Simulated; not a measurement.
Data:

BaTiO3:
```cif
data_BaO3Ti
_chemical_formula_sum 'Ba1 Ti1 O3'
_space_group_name_H-M_alt 'P 1'
_space_group_IT_number 1
_cell_length_a 4.02371
_cell_length_b 4.02371
_cell_length_c 4.02371
_cell_angle_alpha 89.794
_cell_angle_beta 89.794
_cell_angle_gamma 89.794
loop_
_space_group_symop_operation_xyz
  'x, y, z'
loop_
_atom_site_label
_atom_site_type_symbol
_atom_site_fract_x
_atom_site_fract_y
_atom_site_fract_z
_atom_site_occupancy
Ba1 Ba 0.00127 0.00127 0.00127 1
Ti1 Ti 0.51474 0.51474 0.51474 1
O1 O 0.48823 0.97862 0.48823 1
O2 O 0.48823 0.48823 0.97862 1
O3 O 0.97862 0.48823 0.48823 1
```

This is the r²SCAN-relaxed structure.

Question: All from plane-wave PAW r²SCAN, unless another level is named. Predict the Bader charges.

Answer: Ba +1.58, Ti +2.29, O -1.29 e.

Space group R3m. This is a known low-temperature phase of the composition, computed here at zero pressure and temperature. Symmetry was held in the r²SCAN relaxation; whether a distortion lowers the energy is not shown. No spin polarisation was allowed. Scalar-relativistic: spin–orbit coupling is off unless named, which matters more the heavier the elements.

Potentials: the later of the program's two PAW sets.
